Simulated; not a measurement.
A plane-wave DFT run (scalar-relativistic PAW potentials unless the input names others): input and command.

```yaml
crystal:
  lattice:
    - [0.0, 2.15394018, 2.15394018]
    - [2.15394018, 0.0, 2.15394018]
    - [2.15394018, 2.15394018, 0.0]
  atoms:
    - { symbol: Na, position: [0.0, 0.0, 0.0] }
    - { symbol: Mo, position: [0.25, 0.25, 0.25] }
basis:
  ecutwfc: 420
kpoints:
  mp_grid: { grid: [16, 16, 16] }
hamiltonian:
  xc: pbe
scf:
  occupations: { method: gaussian, width: 0.1 }
  max_iter: 100
output:
  forces: true
  eigenvalues: true
  stress: true
```

```bash
dft run input.yaml --threads 1 --pin off --max-ram 2560MiB --backend cpu --events-out ev --progress --plain --runs-dir out
```

Abridged log:
```
Pseudopotentials: kind: paw
Pseudopotential: Na, paw, valence charge 9, recommended cutoff 420 eV (normal)
Pseudopotential: Mo, paw, valence charge 14, recommended cutoff 420 eV (normal)
Functional definition: PBE
Crystal: 2 atoms, lattice volume = 19.986 Å³
Basis set: ecut = 420 eV, 387 PW (Γ), exchange–correlation on 48×48×48 points (8 copies of the dense FFT grid, shifted against one another)
Bands: 16, of which v1, the nominal top of the filled ones, is band 12 counted from 1 (11 counted from 0)
Symmetry: 24 space group operations
Space group: F-43m (ITA 216), of the structure as read, at distance tolerance 2.7e-5 Å
k-points: 145 of 4096 (time reversal used)
Initial density: superposition of atomic densities (neutral atoms: chi_scale 0, normalization atom), corrected by the library's trained network
Initial wavefunctions: pseudopotential atomic-orbital guess
Functional: x = pbe(κ = 0.804, μ = 0.21951497), c = pbe(β = 0.06672455)
SCF iter   1: F=—  HF=-6425.532299 eV  |F-HF|=—  |Δ(HF+E_count)|=         —  Δρ=1.17e-1  dr2=1.71e0  ethr=1.77e-3  ⟨swp⟩=5.0  Hψ=12520  notcnv=0
SCF iter   2: F=—  HF=-6425.061522 eV  |F-HF|=—  |Δ(HF+E_count)|=   4.71e-1  Δρ=5.89e-2  dr2=4.23e-1  ethr=1.77e-3  ⟨swp⟩=2.2  Hψ=5073  notcnv=0  defer=28
SCF iter   3: F=—  HF=-6424.906630 eV  |F-HF|=—  |Δ(HF+E_count)|=   1.55e-1  Δρ=7.92e-3  dr2=1.20e-2  ethr=1.77e-3  ⟨swp⟩=2.5  Hψ=3486  notcnv=0  defer=28
SCF iter   4: F=—  HF=-6424.902943 eV  |F-HF|=—  |Δ(HF+E_count)|=   3.69e-3  Δρ=2.49e-3  dr2=9.26e-4  ethr=5.21e-5  ⟨swp⟩=2.8  Hψ=4161  notcnv=0  defer=28
SCF iter   5: F=—  HF=-6424.902754 eV  |F-HF|=—  |Δ(HF+E_count)|=   1.90e-4  Δρ=5.51e-4  dr2=2.59e-5  ethr=4.03e-6  ⟨swp⟩=2.0  Hψ=3658  notcnv=0  defer=28
SCF iter   6: F=—  HF=-6424.902850 eV  |F-HF|=—  |Δ(HF+E_count)|=   9.68e-5  Δρ=5.30e-5  dr2=2.48e-7  ethr=1.13e-7  ⟨swp⟩=2.0  Hψ=3879  notcnv=0  defer=28
SCF iter   7: F=-6424.902851 eV  HF=-6424.902851 eV  |F-HF|=3.16e-9  |Δ(HF+E_count)|=   1.95e-7  Δρ=8.89e-6  dr2=3.44e-9  ethr=4.35e-10  ⟨swp⟩=5.8  Hψ=10805  notcnv=0
SCF 1 converged in 7 iterations: F = -6424.902851 eV  dr2 = 3.44e-9
SCF converged after 7 iterations
Free energy (F): -6424.902851 eV
Harris-Foulkes:  -6424.902851 eV  (|F-HF|=3.16e-9)
Internal energy: -6424.891734 eV  (E = F + TS)
E sigma→0 (E₀):  -6424.897292 eV
Entropy (-TS):   -0.011117 eV (-5.558 meV/atom)
Fermi energy:    23.143119 eV
--- Forces (eV/Å), atoms counted from 1 ---
  atom   1  Na     0.00000000     0.00000000     0.00000000
  atom   2  Mo     0.00000000     0.00000000     0.00000000
--- Stress (GPa, compression-positive) ---
      223.880451       0.000000       0.000000
        0.000000     223.880451       0.000000
        0.000000       0.000000     223.880451
  P = ⅓ Tr σ = 223.8805 GPa (2238.805 kbar)
```

Question: The run was meant for a cell not far from equilibrium. Find the fault.

Answer: The fault is a lattice far too small (lattice vectors times 0.700). Setting it back cures it. The run converged all the same, with an energy at zero smearing 5.0 eV/atom above the reference's, pressure 223.88 GPa, largest force 0.000 eV/Å, no gap on the mesh, so convergence alone doesn't show that an input is right. A reference run of the cell with lattice vectors 0.0000 3.0771 3.0771; 3.0771 0.0000 3.0771; 3.0771 3.0771 0.0000 Å and the atoms in their places converged, and the end of its own relaxation has pressure 0.00 GPa, largest force 0.000 eV/Å, no gap on the mesh.

The run took 5.5 s on 1 thread of Arm Neoverse V1, on a shared host, peak memory 0.32 GiB.